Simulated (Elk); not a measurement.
**Polar Kerr spectrum of GdGe (Cmcm)**

```yaml
crystal:
  lattice:
    - [2.14675, -5.43587, 0.00000]
    - [2.14675, 5.43587, 0.00000]
    - [0.00000, 0.00000, 4.00180]
  atoms:
    - { symbol: Gd, position: [0.14088, 0.85912, 0.75000] }
    - { symbol: Gd, position: [0.85912, 0.14088, 0.25000] }
    - { symbol: Ge, position: [0.41956, 0.58044, 0.75000] }
    - { symbol: Ge, position: [0.58044, 0.41956, 0.25000] }
```

Geometry: a structure from the Materials Project; nothing is relaxed.

Functional, mesh and filling: LDA, 6×6×6 k mesh, Fermi–Dirac smearing of 0.03 eV. Elk is version 11.2.3 with local patches, all-electron APW+lo. Site moments are integrated in spheres about the atoms. Seed fields start moments on Gd1↑, Gd2↑.

Spin–orbit coupling is on, with moments along z. The ground state is converged again, to looser thresholds, on a 8×8×8 mesh, where the moments are read and the optical conductivity of independent particles is summed with a Lorentzian width of 0.4 eV and a Drude term of the same width. θ + iε = −σxy/(σxx √(1 + 4πiσxx/ω)) for light along z, polarised along x, and the spin magnetisation along +z, which has the majority spins' angular momentum along −z.

Site moments (μB): Gd1 6.93, Gd2 6.93, Ge3 -0.03, Ge4 -0.03. Cell moment 14.19 μB. Orbital moments in the spheres (μB, signed like the spin moments): Gd1 +0.149, Gd2 +0.149, Ge3 +0.002, Ge4 +0.002.

Where is the Kerr rotation largest under 7 eV, and what does the spectrum look like?

+0.32° at 1.4 eV.
| ħω (eV) | rotation θ (°) | ellipticity ε (°) | Re σxx (10¹⁵ s⁻¹) | ω Im σxy (10³⁰ s⁻²) |
| --- | --- | --- | --- | --- |
| 0.40 | +0.028 | +0.014 | 2.43 | -0.006 |
| 0.60 | -0.046 | -0.003 | 2.34 | +0.006 |
| 0.80 | -0.057 | -0.124 | 2.41 | +0.036 |
| 1.00 | +0.051 | -0.219 | 2.53 | +0.065 |
| 1.20 | +0.221 | -0.204 | 2.67 | +0.064 |
| 1.40 | +0.322 | -0.044 | 2.89 | 0.000 |
| 1.60 | +0.265 | +0.109 | 3.18 | -0.090 |
| 1.80 | +0.149 | +0.168 | 3.51 | -0.146 |
| 2.00 | +0.040 | +0.137 | 3.84 | -0.130 |
| 2.20 | -0.001 | +0.051 | 4.14 | -0.051 |
| 2.39 | +0.026 | -0.025 | 4.33 | +0.018 |
| 2.59 | +0.092 | -0.060 | 4.53 | +0.030 |
| 2.79 | +0.164 | -0.049 | 4.81 | -0.027 |
| 2.99 | +0.226 | +0.007 | 5.07 | -0.169 |
| 3.19 | +0.237 | +0.101 | 5.31 | -0.354 |
| 3.39 | +0.182 | +0.169 | 5.52 | -0.449 |
| 3.59 | +0.124 | +0.177 | 5.67 | -0.421 |
| 3.79 | +0.100 | +0.176 | 5.74 | -0.399 |
| 3.99 | +0.071 | +0.187 | 5.76 | -0.371 |
| 4.19 | +0.030 | +0.177 | 5.72 | -0.278 |
| 4.39 | +0.016 | +0.144 | 5.64 | -0.198 |
| 4.59 | +0.032 | +0.132 | 5.54 | -0.203 |
| 4.79 | +0.046 | +0.151 | 5.44 | -0.237 |
| 4.99 | +0.026 | +0.193 | 5.33 | -0.224 |
| 5.19 | -0.043 | +0.201 | 5.24 | -0.077 |
| 5.39 | -0.087 | +0.145 | 5.19 | +0.068 |
| 5.59 | -0.066 | +0.087 | 5.19 | +0.079 |
| 5.79 | -0.016 | +0.091 | 5.19 | -0.026 |
| 5.99 | -0.007 | +0.132 | 5.20 | -0.066 |
| 6.19 | -0.036 | +0.177 | 5.22 | -0.003 |
| 6.39 | -0.111 | +0.189 | 5.19 | +0.220 |
| 6.59 | -0.175 | +0.140 | 5.10 | +0.445 |
| 6.78 | -0.196 | +0.078 | 4.95 | +0.542 |
| 6.98 | -0.198 | +0.022 | 4.74 | +0.550 |

Elk makes no search for lower states. An unnamed-code run of the same cell ends with similar spin moments, but no second code checked the orbital moments or the optical spectrum, which moves with the basis, the empty states and the mesh. Without U a semilocal functional puts the f levels too near the Fermi level, which can change moments and the order of magnetic states; site and cell moments are spin moments. With open f shells a run can end in a state that isn't the lowest. Elk adds the coupling by second variation, which makes splittings of heavy p states low. None of this fixes the real material's magnetic order: only patterns that fit the cell were computed, without spin fluctuations and on one mesh and smearing, with a functional that can overstate moments.

Run time: the Elk run behind this (4 atoms in its input) took 26 min on 2 threads of Intel Xeon Platinum 8175M (Skylake/Cascade Lake). Command: `OMP_NUM_THREADS=2 elk`. The host was shared with other jobs, which can slow a run.
